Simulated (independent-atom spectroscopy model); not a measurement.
# YGa₃Ru: ion backscattering

Material: YGa₃Ru, density 7.623 g/cm³ (from a DFT-relaxed cell). Calculated for a thin film: kinematic factor at the mean atomic weight, Rutherford cross section in the laboratory frame with L'Ecuyer screening, area = atoms × cross section. Energy loss, isotope splitting and nuclear resonances are left out, resolution is ideal, and atoms about as light as the ion give no peak.

Input settings:

```yaml
task: "rbs"
elements: ["Y", "Ga", "Ru"]
counts: [1, 3, 1]
density: 7.623   # g/cm^3
ion: "He"
ion_energy: 2.3   # MeV
scattering_angle: 120   # deg
```

Conditions: 2.3 MeV ⁴He ions, scattering angle 120°.

```tsv
energy (keV)	assignment	relative intensity	kinematic factor	cross section (b/sr)
1936	Ga	100.0	0.8416	1.66
2009	Y	52.8	0.8736	2.63
2042	Ru	67.1	0.8879	3.34
```
